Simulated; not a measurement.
A starting guess for AlSi$_{3}$C$_{3}$N:

```yaml
crystal:
  lattice:
    - [3.08500, 0.00000, 0.00000]
    - [-1.54250, 2.67169, 0.00000]
    - [0.00000, 0.00000, 10.06273]
  atoms:
    - { symbol: Al, position: [0.33333, 0.66667, 0.00000] }
    - { symbol: N, position: [0.33333, 0.66667, 0.18895] }
    - { symbol: Si, position: [0.66667, 0.33333, 0.24862] }
    - { symbol: C, position: [0.66667, 0.33333, 0.43897] }
    - { symbol: Si, position: [0.33333, 0.66667, 0.49908] }
    - { symbol: C, position: [0.33333, 0.66667, 0.68943] }
    - { symbol: Si, position: [0.66667, 0.33333, 0.74954] }
    - { symbol: C, position: [0.66667, 0.33333, 0.93989] }
```

Problem. What pressure and largest force component does plane-wave PAW r²SCAN find here?

Solution. 2.6 GPa and 2.56 eV/Å.

Problem. Cell and atoms are relaxed under the start's symmetry. What changes?

Solution. The volume grows by 1.4 % and the energy changes by -58 meV/atom; space group P3m1. Structure at the end of this first relaxation, on a coarse k-mesh:
```yaml
crystal:
  lattice:
    - [3.10681, 0.00000, 0.00000]
    - [-1.55341, 2.69058, 0.00000]
    - [0.00000, 0.00000, 10.05895]
  atoms:
    - { symbol: Al, position: [0.33333, 0.66667, 0.98499] }
    - { symbol: N, position: [0.33333, 0.66667, 0.19787] }
    - { symbol: Si, position: [0.66667, 0.33333, 0.25297] }
    - { symbol: C, position: [0.66667, 0.33333, 0.43538] }
    - { symbol: Si, position: [0.33333, 0.66667, 0.50395] }
    - { symbol: C, position: [0.33333, 0.66667, 0.68704] }
    - { symbol: Si, position: [0.66667, 0.33333, 0.75606] }
    - { symbol: C, position: [0.66667, 0.33333, 0.93623] }
```

The start of the workflow was typed in or built on a structure type; neither database checked (COD, Materials Project) lists it. Whether it is the stable phase at ambient conditions was not checked. The r²SCAN relaxation kept the symmetry of its start; whether a distortion lowers the energy is not shown.

Potentials: the earlier of the program's two PAW sets. The files were generated under PBE; for other functionals the program regenerates the frozen cores, and for LDA and PBEsol the local potential too.
